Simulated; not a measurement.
# MnZn: zone-centre modes at 5 GPa

Theory: DFT PBEsol, scalar-relativistic, plane waves, PAW. Settings: 420 eV plane-wave cutoff, Γ-centred 14×14×14 mesh, Gaussian smearing of 0.20 eV. Collinear spin, site moments 2.7, 0.0 μB. Phonons by linear response, acoustic sum rule imposed.

The cell, relaxed at 5 GPa:
```xyz
2
Lattice="2.9045 0.0000 0.0000 0.0000 2.9045 0.0000 0.0000 0.0000 2.9045" Properties=species:S:1:pos:R:3 pbc="T T T"
Mn    0.0000    0.0000    0.0000
Zn    1.4523    1.4523    1.4523
```

In a metal, frequencies and elastic constants depend on the k mesh and the smearing, soft modes and shear constants most. Other phases may be more stable at this pressure.

Optical modes at Γ; i marks an imaginary frequency:
```json
{"frequency (THz)": "8.02", "degeneracy": "3"}
```

All 3 optical modes at Γ are real: no displacement of atoms at fixed cell lowers the energy to second order. Strains and modes at other wave vectors aren't tested by this run.

Cost: 1 run of about 1.3 core-minutes, on Arm Neoverse V1 (shared hosts).